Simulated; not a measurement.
Given:

Ta:
```cif
data_Ta8
_chemical_formula_sum 'Ta8'
_space_group_name_H-M_alt 'Fd-3m :1'
_space_group_IT_number 227
_space_group_name_Hall 'F 4d 2 3 -1d'
_cell_length_a 6.00096
_cell_length_b 6.00096
_cell_length_c 6.00096
_cell_angle_alpha 90.000
_cell_angle_beta 90.000
_cell_angle_gamma 90.000
loop_
_atom_site_label
_atom_site_type_symbol
_atom_site_symmetry_multiplicity
_atom_site_Wyckoff_symbol
_atom_site_fract_x
_atom_site_fract_y
_atom_site_fract_z
_atom_site_occupancy
Ta1 Ta 8 b 0.50000 0.50000 0.50000 1
```
(The calculation used a cell of 2 atoms; values per cell refer to that cell.)

This is the PBEsol-relaxed structure.

**Question.** All from the unnamed program at the PBEsol level (PAW), unless another level is named. Give the density of states at the Fermi level.

**Answer.** 1.5 states/eV per atom (mean over ±0.08 eV).

**Question.** Predict the gap with spin–orbit coupling.

**Answer.** none (metallic).

The start of the workflow was typed in or built on a structure type; neither database checked (COD, Materials Project) lists it. It is not the phase usual at ambient conditions (space group No. 229). The PBEsol relaxation kept the symmetry of its start. At this level the phase is mechanically unstable. No spin polarisation was allowed. Spin–orbit coupling is left out wherever it is not named.

Potentials: the earlier of the program's two PAW sets. The files were generated under PBE; for other functionals the program regenerates the frozen cores, and for LDA and PBEsol the local potential too.
